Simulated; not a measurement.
ScAg (CsCl type)

```xyz
4
Lattice="6.6781 0.0000 0.0000 0.0000 3.3391 0.0000 0.0000 0.0000 3.3391" Properties=species:S:1:pos:R:3 pbc="T T T"
Sc     1.6695     1.6695     1.6695
Sc     5.0086     1.6695     1.6695
Ag     0.0000     0.0000     0.0000
Ag     3.3391     0.0000     0.0000
```

A phonon eigenvector at X = (0.5, 0.0, 0.0) is frozen into this cell: atom i moves by Q times the vector below, so Q is the largest atomic displacement, in Å. The cell is held. It is one choice among 2 degenerate patterns. (q is in reciprocal vectors of the primitive cell; the cell shown is doubled to hold the pattern.)

```
atom      x      y       z
----  -----  -----  ------
Sc1   0.000  0.000   1.000
Sc2   0.000  0.000  -1.000
```

Atoms not listed stay in place.

These are LDA (plane waves to 420 eV, PAW, scalar-relativistic) values and carry that method's errors. k mesh 7×14×14 (Γ-centred), Fermi-Dirac smearing 0.05 eV. Energies are smeared free energies. With partly filled bands, energies and forces of such displacements shift with the k mesh and the smearing. ScAg is run without spin polarisation. ScAg was relaxed with its symmetry unable to fall. ΔE is measured from the undisplaced structure.

```tsv
Q (Å)	ΔE (meV/cell)
-0.100	38.0
-0.067	16.9
-0.033	4.2
0.000	0.0
0.033	4.2
0.067	16.9
0.100	38.0
```

Q: Which DFPT wavenumber at X = (0.5, 0.0, 0.0) belongs to this mode?
A) 237 cm⁻¹
B) 151 cm⁻¹
C) 90 cm⁻¹

A: B, 151 cm⁻¹. The curvature of the scan gives 151 cm⁻¹

(A displaced cell: forces are minus the slopes of the energy, force constants its curvatures, and phonons follow from these.)
